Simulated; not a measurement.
A decomposition energy, worked out: Si4BW

Level of theory: DFT PBE, scalar-relativistic, plane waves, PAW. All cells share a 420 eV cutoff and Γ-centred k meshes spaced at most about 0.3 Å⁻¹ (about 0.25 or finer for metals, 2π included). No spin polarisation.

Formation energies are uncorrected and refer to the elements' standard structures at the same level.

All energies are static (0 K, no zero-point motion). Spin–orbit coupling, which can matter for W, is left out.

A trial structure of Si4BW (reached from: a relaxed cell, shaken at random and relaxed again; relaxed: space group P4/m (No. 83), a = 5.671 Å, c = 2.677 Å) has a formation energy of 0.249 eV/atom. It holds Si–Si pairs (shortest 2.39 Å). At its composition the lowest mixture among the elements and 11 reference phases computed alike (others may be missing) consists of these:

```json
{"phase": "Si (solid)", "source": "element", "ΔE_f (eV/atom)": "-0.001"}
{"phase": "SiB3 (Imma)", "source": "Materials Project", "ΔE_f (eV/atom)": "-0.040"}
{"phase": "Si2W (I4/mmm)", "source": "Materials Project", "ΔE_f (eV/atom)": "-0.339"}
```

The lowest database cell of Si (-0.001) lies slightly below the reference, hence the non-zero entry.

Question: Write the balanced decomposition and find its energy per atom, per formula unit and per mole of formula units.

Answer: Balancing Si, B and W gives 3 Si4BW → 5 Si + SiB3 + 3 Si2W. The left side holds 18 atoms, and the products take 5/18 (Si), 4/18 (SiB3) and 9/18 (Si2W) of them. The mixture therefore lies at 5/18 × (-0.001) + 4/18 × (-0.040) + 9/18 × (-0.339) = -0.179 eV/atom. The reaction energy is -0.179 − (0.249) = -0.428 eV/atom. Times 6 atoms that is -2.568 eV per Si4BW, and times 96.485 it is -248 kJ per mole of Si4BW. Decomposition is downhill, so the trial structure is unstable against this mixture.
